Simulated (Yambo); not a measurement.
```
CELL_PARAMETERS angstrom
      2.50786     0.00000     0.00000
     -1.25393     2.17187     0.00000
      0.00000     0.00000    13.00000
ATOMIC_POSITIONS crystal
  B  0.66667 0.33333 0.00000
  N  0.33333 0.66667 0.00000
```

Response from Yambo on PBE (pw.x of Quantum ESPRESSO, ONCV potentials, without SOC) bands: 30×30×1 mesh, 16 bands, 2 Ry local-field block, 0.2 eV broadening.

Question: Give the static in-plane polarisability without and with local fields.

Answer: 
```tsv
field along	α(0), independent particles (Å)	α(0), RPA with local fields (Å)	screening length 2πα (Å)
x	1.00	0.98	6.2
```
Electronic (clamped-ion) response only. PBE gaps are usually too small, which raises these values. Convergence of the RPA response with its 30×30×1 mesh was not tested.

Geometry relaxed with PBE+D3(BJ).
